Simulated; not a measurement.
hypothetical Pt (simple cubic)

```xyz
1
Lattice="2.5872 0.0000 0.0000 0.0000 2.5872 0.0000 0.0000 0.0000 2.5872" Properties=species:S:1:pos:R:3 pbc="T T T"
Pt     0.0000     0.0000     0.0000
```

Level of theory: PBEsol (plane waves to 420 eV, PAW, scalar-relativistic). DFPT wavenumbers on a 18×18×18 k mesh, in cm⁻¹ and rounded to 5; i marks imaginary ones, q is in fractions of the reciprocal vectors of the cell shown, and the three acoustic modes at Γ are left out. Pt is run without spin polarisation. Pt was placed on the given prototype; in this space group it isn't among the measured cells at hand, so it is a hypothetical phase, unless it forms under other conditions; the measured ambient cells at hand have space group No. 225. Pt was relaxed with its symmetry unable to fall. Spin-orbit coupling is left out, though Pt is heavy.

Is the structure dynamically stable at X = (0.5, 0.0, 0.0), M = (0.5, 0.5, 0.0), R = (0.5, 0.5, 0.5)?

Unstable at this level: the lowest mode is 40i cm⁻¹ at M = (0.5, 0.5, 0.0).

Predict the phonon wavenumbers at X = (0.5, 0.0, 0.0), M = (0.5, 0.5, 0.0), R = (0.5, 0.5, 0.5).


| q | wavenumbers (cm⁻¹) |
|---|---|
| X = (0.5, 0.0, 0.0) | 25i (×2), 190 |
| M = (0.5, 0.5, 0.0) | 40i, 175 (×2) |
| R = (0.5, 0.5, 0.5) | 170 (×3) |
